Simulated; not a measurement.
CsCdBr3:
```xyz
10
Lattice="7.4229 0.0000 0.0000 -3.7114 6.4284 0.0000 0.0000 0.0000 6.5231" Properties=species:S:1:pos:R:3 pbc="T T T"
Cs     0.0000     4.2856     4.8923
Cs     3.7114     2.1428     1.6308
Cd     0.0000     0.0000     0.0000
Cd     0.0000     0.0000     3.2615
Br    -1.8150     5.3335     1.6308
Br     5.5265     1.0949     4.8923
Br     1.8964     1.0949     4.8923
Br     1.8150     5.3335     1.6308
Br     0.0000     2.1898     1.6308
Br     3.7114     4.2386     4.8923
```

x, y and z are the axes in which the lattice vectors are written.

Question: Give the high-frequency dielectric tensor and the Born effective charge tensors of the independent atoms from DFPT, plane-wave PAW LDA.

Answer: 
ε∞:
```
3.83  0.00  0.00
0.00  3.83  0.00
0.00  0.00  3.91
```
Z* of atom 1 (Cs), rows: field, columns: displacement, in e:
```
1.48  0.00  0.00
0.00  1.48  0.00
0.00  0.00  1.35
```
Z* of atom 3 (Cd), rows: field, columns: displacement, in e:
```
1.99  0.00  0.00
0.00  1.99  0.00
0.00  0.00  2.81
```
Z* of atom 5 (Br), rows: field, columns: displacement, in e:
```
-1.31   0.26   0.00
 0.26  -1.01   0.00
 0.00   0.00  -1.39
```

Space group P6_3/mmc. The first step of the workflow began from a Materials Project structure, measured or hypothetical; the Crystallography Open Database files this formula in space group No. 194, but the cells were not matched. Its standing as an ambient phase is unchecked. The LDA relaxation kept the symmetry of its start; phonons on a 2×2×2 q-mesh are real except for one marginally imaginary mode at M (about 3i cm⁻¹). Spin–orbit coupling is left out wherever it is not named.

Potentials: the later of the program's two PAW sets.
